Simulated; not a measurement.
Data:

Yb:
```cif
data_Yb2
_chemical_formula_sum 'Yb2'
_space_group_name_H-M_alt 'P 1'
_space_group_IT_number 1
_cell_length_a 4.85418
_cell_length_b 4.85418
_cell_length_c 4.85418
_cell_angle_alpha 97.194
_cell_angle_beta 97.194
_cell_angle_gamma 138.551
loop_
_space_group_symop_operation_xyz
  'x, y, z'
loop_
_atom_site_label
_atom_site_type_symbol
_atom_site_fract_x
_atom_site_fract_y
_atom_site_fract_z
_atom_site_occupancy
Yb1 Yb 0.75000 0.25000 0.50000 1
Yb2 Yb 0.00000 0.00000 0.00000 1
```

This is the PBE-relaxed structure.

Question: All from the unnamed program at the PBE level (PAW), unless another level is named. Give the density of states at the Fermi level.

Answer: 1.1 states/eV per atom (mean over ±0.08 eV).

Question: Next, the gap with spin–orbit coupling?

Answer: none (metallic).

Space group I4_1/amd (β-Sn type). The cell is a constructed one: a structure type filled with these elements; neither database checked (COD, Materials Project) lists it. It is not the phase usual at ambient conditions (space group No. 225). Symmetry was held in the PBE relaxation; of distortions, only those at the zone centre were tested, and one mode there is weakly imaginary. The workflow began spin-polarised and lost its moments. The 4f shell is in the valence. No Hubbard U is applied. Scalar-relativistic: spin–orbit coupling is off unless named, which matters more the heavier the elements.

Potentials: the later of the program's two PAW sets.
